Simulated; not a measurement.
The relaxed structure here is a generated cell of TaAs: the first start was made by a random draw of sites in a space group, and the end was not matched to a known phase here, so it may be hypothetical. Known forms of TaAs include space group No. 109.

The end point of a relaxation of TaAs. Space group I4₁/amd (No. 141), AFLOW prototype AB_tI8_141_a_b ("40", as in NbP). Level of theory: PBEsol (plane waves to 420 eV, PAW, scalar-relativistic).

Space group I4₁/amd, origin choice 1 (No. 141); a = b = 3.626 Å, c = 10.355 Å, α = β = γ = 90.00°

```json
[
 {"atom": "As", "site": "4b", "symmetry": "-4m2", "x": "0.0000", "y": "0.0000", "z": "0.5000"},
 {"atom": "Ta", "site": "4a", "symmetry": "-4m2", "x": "0.0000", "y": "0.0000", "z": "0.0000"}
]
```
(The calculation used a cell of 4 atoms; values per cell refer to that cell.)

For TaAs, the volume per atom is 17.02 Å³, the band gap is zero (metallic) and the density of states at the Fermi level is about 0.88 states/eV/atom (0.05 eV Fermi–Dirac broadening, 18×18×18 k-mesh). The shortest distances is As–Ta 2.56 Å; As–As 3.16 Å; Ta–Ta 3.16 Å and the k-mesh is 18×18×18.

Band energies at high-symmetry points (eV from the Fermi level; labels of this space group; no spin-orbit coupling), from −5 eV up to 2.1 eV:

| point | energies |
|---|---|
| Γ | -2.90 -2.45 -1.99 -1.99 -1.63 -1.63 -0.80 -0.30 0.90 1.59 1.59 |
| X | -4.87 -4.87 -4.44 -4.44 -2.49 -2.49 -1.39 -1.39 1.66 1.66 |
| P | -3.70 -3.70 -3.53 -3.53 -0.60 -0.60 1.61 1.61 2.11 2.11 |
| N | -4.75 -4.65 -3.71 -1.50 -0.10 0.06 1.33 1.74 |
| M | -3.88 -3.88 -2.14 -2.14 -2.09 -2.09 -1.16 -1.16 0.25 0.25 0.40 0.40 |
| S | -4.64 -4.62 -3.58 -2.29 -0.22 -0.06 1.40 1.65 2.05 |
| S0 | -4.64 -4.62 -3.58 -2.29 -0.22 -0.06 1.40 1.65 2.05 |
| R | -4.24 -4.24 -2.63 -2.63 -1.21 -1.21 1.63 1.63 |

No spin polarisation in the result.

The run could not lose the symmetry of its start: the end is stationary, and may be a saddle point rather than a minimum.

All atoms sit on sites fixed by symmetry, so only the cell could relax.
